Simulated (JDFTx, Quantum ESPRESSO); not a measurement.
Given: the input of a run of Quantum ESPRESSO 7.5 on TiAs. The cell comes from a database or a generator and needn't be the stable form of this composition.

File pw.in:

```
&CONTROL
  calculation = 'scf'
  prefix = 'pwscf'
  outdir = './tmp'
  pseudo_dir = './pseudo'
  tprnfor = .true.
  tstress = .true.
  disk_io = 'nowf'
/
&SYSTEM
  ibrav = 0
  nat = 2
  ntyp = 2
  ecutwfc = 70
  nbnd = 15
  occupations = 'smearing'
  smearing = 'fd'
  degauss = 0.00367493
/
&ELECTRONS
  conv_thr = 4d-10
  electron_maxstep = 120
  mixing_beta = 0.5
/
ATOMIC_SPECIES
Ti    47.8670 Ti_ONCV_PBE-1.2.upf
As    74.9216 As_ONCV_PBE-1.2.upf
CELL_PARAMETERS angstrom
   1.8268700000   -2.4281700000    0.0000000000
   1.8268700000    2.4281700000    0.0000000000
   0.0000000000    0.0000000000    3.5422300000
ATOMIC_POSITIONS crystal
Ti     0.0000000000    0.0000000000    0.0000000000
As     0.5000000000    0.5000000000    0.5000000000
K_POINTS automatic
4 4 4 0 0 0
```

Potentials or basis: SG15 PBE 1.2.

The run is started by

```bash
$ OMP_NUM_THREADS=1 mpirun -n 2 pw.x -nk 2 -in pw.in > pw.out
```

Problem. Translate it to JDFTx 1.7.0 (patched build). Potentials or basis there: PseudoDojo-SR-PBE-0.5-standard with smoothed tails, cutoff 1143 eV.

Solution. As run (cutoffs and basis follow the program's own potentials, and thresholds, step limits or extra output files can differ):

The input TiAs.in:

```
include TiAs.lattice
coords-type Lattice
include TiAs.ionpos

ion-species pseudo/Ti.upf
ion-species pseudo/As.upf
elec-cutoff 42 336
elec-ex-corr gga-PBE
kpoint-folding 4 4 4
elec-smearing Fermi 0.0018374661
elec-n-bands 20
electronic-SCF nIterations 100 energyDiffThreshold 1e-09
electronic-minimize nIterations 30 energyDiffThreshold 1e-7
converge-empty-states yes
forces-output-coords Cartesian

dump-name run.$VAR
dump End Ecomponents EigStats BandEigs Kpoints Forces Stress State ElecDensity Dtot KEdensity
```

TiAs.lattice

```
lattice \
    3.4522839653     3.4522839653     0.0000000000 \
   -4.5885762840     4.5885762840     0.0000000000 \
    0.0000000000     0.0000000000     6.6938445704
```

Contents of TiAs.ionpos:

```
ion Ti     0.0000000000     0.0000000000     0.0000000000 1
ion As     0.5000000000     0.5000000000     0.5000000000 1
```

Potentials or basis: PseudoDojo-SR-PBE-0.5-standard with smoothed tails.

Run with:

```console
$ jdftx -c 1 -i TiAs.in -o TiAs.out
```

Both were run:

|  | Quantum ESPRESSO | JDFTx |
| --- | --- | --- |
| Pressure | 6.4 GPa | 6.5 GPa |

The potentials hold 17 and 27 valence electrons a cell.

Pressure is positive in compression.

The k mesh is coarse, so the values aren't converged.

Wall time of the runs with 2 atoms in the input: PBE single point in Quantum ESPRESSO, 4.9 s on 2 MPI ranks of Arm Neoverse V1. The hosts were shared with other jobs.
